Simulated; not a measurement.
Relaxed structure of CHF3 on the (001) surface of Hf, one molecule per 34.8 Å² (the molecule's atoms stand last):

```yaml
crystal:
  lattice:
    - [6.33970, 0.00000, 0.00000]
    - [-3.16985, 5.49034, 0.00000]
    - [0.00000, 0.00000, 27.76984]
  atoms:
    - { symbol: Hf, position: [0.33333, 0.16667, 0.28808] }
    - { symbol: Hf, position: [0.33333, 0.66667, 0.28808] }
    - { symbol: Hf, position: [0.83333, 0.16667, 0.28808] }
    - { symbol: Hf, position: [0.83333, 0.66667, 0.28808] }
    - { symbol: Hf, position: [0.16667, 0.33333, 0.37846] }
    - { symbol: Hf, position: [0.16667, 0.83333, 0.37846] }
    - { symbol: Hf, position: [0.66667, 0.33333, 0.37846] }
    - { symbol: Hf, position: [0.66667, 0.83333, 0.37846] }
    - { symbol: Hf, position: [0.33359, 0.16584, 0.47238] }
    - { symbol: Hf, position: [0.33371, 0.66783, 0.47201] }
    - { symbol: Hf, position: [0.83325, 0.16657, 0.47208] }
    - { symbol: Hf, position: [0.83447, 0.66723, 0.47233] }
    - { symbol: Hf, position: [0.16760, 0.33507, 0.55757] }
    - { symbol: Hf, position: [0.16719, 0.83233, 0.55880] }
    - { symbol: Hf, position: [0.66779, 0.33405, 0.55824] }
    - { symbol: Hf, position: [0.66625, 0.83289, 0.55789] }
    - { symbol: F, position: [0.58958, 0.93905, 0.69606] }
    - { symbol: C, position: [0.35214, 0.76483, 0.69870] }
    - { symbol: F, position: [0.21709, 0.85902, 0.68057] }
    - { symbol: F, position: [0.29159, 0.70877, 0.74520] }
    - { symbol: H, position: [0.31877, 0.60348, 0.67773] }
```

Computed with DFT PBE+D3(BJ), scalar-relativistic, plane waves, PAW. Settings: cutoff 420 eV, Γ-centred mesh 4×4×1 on the computed 21-atom cell, Gaussian smearing of 0.10 eV; no spin polarisation. A dipole correction removes the field between periodic images along c.

The slab and the molecular layer are also computed alone at these places.

(1) How does the adsorption energy per molecule split into interaction and deformation?

(2) How much charge moves across the plane at z = 17.17 Å, midway between slab and molecule?

## Answers

(1) E_ads = -0.176 eV: interaction of the rigid parts -0.170 eV, deformation of the slab +0.010 eV, deformation of the molecule with its lateral interactions -0.016 eV.

(2) About 0.02 electrons a cell move down to the slab; half the integral of |Δρ| is 0.11 e.

Wall times, where recorded: PBE+D3(BJ) cell relaxation (2 atoms), 14 s; PBE+D3(BJ) single point (3 runs, 5 to 21 atoms), 4 to 88 s each; PBE+D3(BJ) relaxation (4 runs, 5 to 21 atoms), 15 s to 50 min each. They ran on 4 threads of Arm Neoverse V2 or Intel Xeon 6975P-C (Granite Rapids). Launch command of the longest: `dft run input.yaml --threads 4 --pin off --max-ram 10240MiB --backend cpu --events-out ev --progress --plain --runs-dir out`. This isn't a like-for-like benchmark. The hosts were shared, and the program was a development build.
